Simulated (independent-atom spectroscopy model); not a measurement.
**Electron backscattering and penetration of Dy₂W₂O₉**

Material: Dy₂W₂O₉, density 8.391 g/cm³ (from a DFT-relaxed cell). Monte Carlo simulation with 6000 electron tracks, free-atom Dirac elastic cross sections and the Joy-Luo stopping power; no straggling, secondaries or channelling.

Beam tilt 60° from the normal.

| beam (keV) | backscatter coefficient | mean exit energy / beam energy | depth holding 99 % of tracks (nm) | median deposition depth (nm) | radius holding 90 % of exits (nm) |
| --- | --- | --- | --- | --- | --- |
| 2 | 0.52 | 0.72 | 34 | 7.2 | 21 |
| 10 | 0.55 | 0.80 | 350 | 86 | 200 |
| 50 | 0.60 | 0.83 | 4600 | 1200 | 2500 |

Run: 1.3 s of CPU time on 1 thread of Intel(R) Xeon(R) Processor @ 2.60GHz (shared host), peak memory 0.87 GiB.
